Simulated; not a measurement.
InSb:
```yaml
crystal:
  lattice:
    - [4.59730, 0.00000, 0.00000]
    - [-2.29865, 3.98138, 0.00000]
    - [0.00000, 0.00000, 7.56568]
  atoms:
    - { symbol: In, position: [0.33333, 0.66667, 0.00044] }
    - { symbol: Sb, position: [0.33333, 0.66667, 0.37456] }
    - { symbol: In, position: [0.66667, 0.33333, 0.50044] }
    - { symbol: Sb, position: [0.66667, 0.33333, 0.87456] }
```

Relaxed with PBEsol. Special points in fractions of this cell's reciprocal vectors: Γ (0.000, 0.000, 0.000); M (0.500, 0.000, 0.000); K (0.333, 0.333, 0.000); A (0.000, 0.000, 0.500); L (0.500, 0.000, 0.500); H (0.333, 0.333, 0.500).

Question: List the band energies nearest the Fermi level at these points for PBEsol with spin–orbit coupling (plane waves, PAW).

Answer: In eV from the Fermi level; about four levels below and three above (degenerate sets whole), none deeper than 8.9 eV; points with the same levels are listed once.

```csv
k,below,above
Γ,-0.54 -0.54 -0.03 -0.03,0.04 0.04 0.06 0.06
M,-2.16 -2.16 -1.21 -1.21,0.84 0.84 1.38 1.38
K,-2.73 -2.73 -2.65 -2.37 -2.37,1.78 1.78 2.91
A,-0.57 -0.57 -0.57 -0.57,0.59 0.59 0.59 0.59
L,-1.86 -1.86 -1.86 -1.86,0.71 0.71 0.71 0.71
H,-1.74 -1.74 -1.62 -1.62,1.24 1.24 1.35 1.35
```

Space group P6_3mc (wurtzite). The start of the workflow was typed in or built on a structure type; neither database checked (COD, Materials Project) lists it. It is not the phase usual at ambient conditions (space group No. 216). The cell was relaxed with PBEsol under the symmetry of its start; of distortions, only those at the zone centre were tested. The Fermi level of a semimetal is unsure by some 0.05 eV on such meshes.

Potentials: the earlier of the program's two PAW sets. The files were generated under PBE; for other functionals the program regenerates the frozen cores, and for LDA and PBEsol the local potential too.
